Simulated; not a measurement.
ZrSe2:
```
CELL_PARAMETERS angstrom
      3.81053     0.00000     0.00000
     -1.90526     3.30001     0.00000
      0.00000     0.00000     6.41542
ATOMIC_POSITIONS crystal
  Zr 0.00000 0.00000 0.00000
  Se 0.66667 0.33333 0.75661
  Se 0.33333 0.66667 0.24339
```

Relaxed with r²SCAN. Special points in fractions of this cell's reciprocal vectors: Γ (0.000, 0.000, 0.000); M (0.500, 0.000, 0.000); K (0.333, 0.333, 0.000); A (0.000, 0.000, 0.500); L (0.500, 0.000, 0.500); H (0.333, 0.333, 0.500).

Question: List the band energies nearest the valence-band maximum at these points for DFT-r²SCAN with PAW potentials.

Answer: In eV from the valence-band maximum; about four levels below and three above (degenerate sets whole), none deeper than 8.9 eV; points with the same levels are listed once.

```
k                          below           above
-  -----------------------------  --------------
Γ    -2.68 -2.68 -0.12 0.00 0.00  1.43 1.43 1.98
M        -2.57 -2.50 -1.96 -1.26  0.94 2.91 3.29
K  -3.46 -3.46 -2.23 -2.23 -1.76  2.14 2.95 2.95
A  -2.65 -2.65 -1.85 -0.11 -0.11  1.41 1.41 2.38
L        -2.62 -2.49 -1.04 -1.04  0.76 2.91 3.27
H        -3.32 -2.21 -2.01 -2.01  2.18 2.64 2.64
```

Space group P-3m1 (CdI2 type). The cell was relaxed with r²SCAN under the symmetry of its start. The run is not spin-polarised. A crystal of weakly bound layers computed without a dispersion correction: the cell and the soft elastic constants depend strongly on that. Scalar-relativistic: spin–orbit coupling is off unless named, which matters more the heavier the elements.

Potentials: the later of the program's two PAW sets.
